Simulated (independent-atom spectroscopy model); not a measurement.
# Angle-resolved photoemission from 3.3 nm Sc on GaAs

Calculated: angle-resolved photoelectron peak ratio of a uniform film on a substrate, with effective attenuation lengths from TPP-2M inelastic mean free paths (nominal band gaps) corrected for elastic scattering by the single-scattering albedo, Dirac-Hartree-Slater cross sections, magic-angle geometry in the dipole approximation. Angles are from the surface normal. Film Sc (2.68 g/cm³) on GaAs (5.32 g/cm³), photon energy 1486.7 eV, peaks Sc 2p3/2 (film) and Ga 2p3/2 (substrate).

Attenuation lengths: 2.48 nm for the film peak in the film, 1.00 nm for the substrate peak in the film and 0.826 nm in the substrate.

The ratio is R = R∞·[1 − exp(−d/(L_f cos θ))]/exp(−d/(L_s cos θ)), with L_f and L_s the first two lengths and R∞ = 0.9413 the ratio of the bulk signals, which holds the third.

| emission angle (°) | film/substrate ratio |
| --- | --- |
| 0 | 18.6 |
| 10 | 19.7 |
| 20 | 23.6 |
| 30 | 33.0 |
| 40 | 56.9 |
| 45 | 83.7 |
| 50 | 137 |
| 55 | 263 |
